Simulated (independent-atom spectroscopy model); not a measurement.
# ZrGa₅Co: ion backscattering

Material: ZrGa₅Co, density 7.474 g/cm³ (from a DFT-relaxed cell). Calculated for a thin film: kinematic factor at the mean atomic weight, Rutherford cross section in the laboratory frame with L'Ecuyer screening, area = atoms × cross section. Energy loss, isotope splitting and nuclear resonances are left out, resolution is ideal, and atoms about as light as the ion give no peak.

Conditions: 1 MeV ⁴He ions, scattering angle 165°.

```
energy (keV)  assignment  relative intensity  kinematic factor  cross section (b/sr)
         765          Co                15.2            0.7653                  3.84
         798          Ga               100.0            0.7977                  5.07
         841          Zr                33.3            0.8414                  8.43
```

Task: How do the shares of the listed intensity compare with the atomic fractions?

Result: Ga: 67.4 % of the intensity, 71.4 % of the atoms; Zr: 22.4 % of the intensity, 14.3 % of the atoms; Co: 10.2 % of the intensity, 14.3 % of the atoms. The Rutherford cross section grows roughly as Z².
